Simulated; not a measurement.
The elements of this relaxed trial crystal are hidden behind letters.

```
lattice vectors (Å)
   4.6626    0.0000    0.0000
   0.0000    4.6626    0.0000
   0.0000    0.0000    3.9816
fractional positions
X 0.5000 0.5000 0.5000
X 0.0000 0.0000 0.5000
Z 0.0000 0.5000 0.5000
Z 0.5000 0.0000 0.5000
Z 0.0000 0.0000 0.0000
```

All numbers below come from an electronic-structure code, DFT PBE, scalar-relativistic, plane waves, PAW. Settings of the last relaxation (5-atom cell): 420 eV, 8×8×10 k points, Gaussian smearing of 0.10 eV, no spin polarisation.

| Property | Result |
| --- | --- |
| Space group | P4/mmm (No. 123) |
| Conventional cell | a = 4.663 Å, c = 3.982 Å |
| Volume per atom | 17.31 Å³ |
| Density | 5.59 g/cm³ |
| Formation energy | −0.68 eV/atom |
| Gap on the 8×8×10 mesh of the 5-atom cell | 0 eV (a metal) |

Energies are uncorrected and count from the elements' standard states at the same level.

Q: X is a p-block element of period 5 and Z is a p-block element of period 2. Which elements are they?

A: X = Sb, Z = O, so the formula is Sb2O3. Density times volume gives a mean mass of 5.59 × 17.31/1.6605 = 58.3 u per atom, and this set has 58.3 u. Around Sb on its first site lie 4 O at 2.33 Å; Sb on its second site has 2 O at 1.99 Å and 4 O at 2.33 Å; O on a site of symmetry mmm is surrounded by 4 Sb at 2.33 Å; 1 more site not described. Other sets within the hints have nearly the same mass, so mass alone doesn't settle it; this one was computed.

These runs have no spin–orbit coupling, which can matter for Sb. The zero gap may come from the functional, which often closes small gaps. A structure relaxed within its symmetry needn't be a true minimum. Another cell of Sb2O3 relaxed alike, in Pmmn (a Materials Project cell), lies 0.44 eV/atom lower, so this cell isn't the stable form at this level.

Wall times, where recorded: PBE single point (5 atoms), 2.5 s; PBE cell relaxation (3 runs, 5 to 10 atoms), 24 to 96 s each. They ran on one thread of Arm Neoverse V2. Launch command: `dft run input.yaml --threads 1 --pin off --max-ram 2560MiB --backend cpu --events-out ev --progress --plain --runs-dir out`. This isn't a like-for-like benchmark. The hosts were shared, so the times are rough. The program was a development build.
